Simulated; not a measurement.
SnS (rock salt)

```yaml
crystal:
  lattice:
    - [0.00000, 2.92437, 2.92437]
    - [2.92437, 0.00000, 2.92437]
    - [2.92437, 2.92437, 0.00000]
  atoms:
    - { symbol: Sn, position: [0.50000, 0.50000, 0.50000] }
    - { symbol: S, position: [0.00000, 0.00000, 0.00000] }
```

Equation-of-state scan: isotropic scaling of the cell above, V₀ being its volume. Symmetry pins the atoms to their sites.

Computed with PBE (plane waves to 420 eV, PAW, scalar-relativistic). k mesh 10×10×10 (Γ-centred), Fermi-Dirac smearing 0.05 eV. Energies are smeared free energies. Stress and pressure are positive under compression. At this level the bands of SnS touch or barely overlap. SnS was relaxed with its symmetry unable to fall. The relaxation of SnS began in P3_121 and ended in this group. This is one of several known forms of SnS; the measured ambient cells at hand have space group No. 62. The zero of ΔE is the relaxed starting cell. The last digit holds for this mesh only.

```csv
V (Å³/atom),ΔE (meV/atom)
21.008,144.0
21.675,95.1
22.341,57.9
23.008,withheld
23.675,13.1
24.342,3.1
25.009,0.0
25.676,2.9
26.343,11.0
27.010,23.6
27.677,40.2
28.343,60.2
29.010,83.2
```

**Question.** Fit a third-order Birch-Murnaghan form (E₀, V₀, B₀, B₀′ free) to the given rows and predict ΔE at V = 23.008.

**Answer.** Least squares on the 12 given rows: ΔE = E₀ + (9V₀B₀/16)·y²·[2 + (B₀′ − 4)y], y = (V₀/V)^(2/3) − 1, with V₀ = 25.010 Å³/atom, B₀ = 53.67 GPa (160.2 GPa = 1 eV/Å³; the term in eV is multiplied by 1000), B₀′ = 4.09, E₀ = 0.06 meV/atom; root-mean-square residual 0.08 meV/atom. At 23.008 the fit gives 31.0 meV/atom; the calculation gives 31.0 meV/atom, the same to the digits shown. For the pressure the fit gives 5.3 GPa against the computed 5.3 GPa.

(A scan under strain: stresses follow from slopes of the energy per volume, elastic moduli from its curvatures.)
